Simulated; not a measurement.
Au (fcc (Cu type)), relaxed and computed with several functionals (plane waves, PAW).

```tsv
functional	a (Å)	B₀ by P(V) fit (GPa)
LDA	4.046	194
PBEsol	___	___
r²SCAN	4.124	153
PBE	4.157	139
```

Problem. Some entries are withheld; supply them.

Solution. 
- PBEsol, a (Å): 4.082
- PBEsol, B₀ by P(V) fit (GPa): 174

All cells were relaxed under the symmetry of their starts (and spin orders); stability against distortions was not tested throughout. Scalar-relativistic: spin–orbit coupling is off unless named, which matters more the heavier the elements.

Potentials: the earlier of the program's two PAW sets. The files were generated under PBE; for other functionals the program regenerates the frozen cores, and for LDA and PBEsol the local potential too.

The program is a plane-wave DFT code.
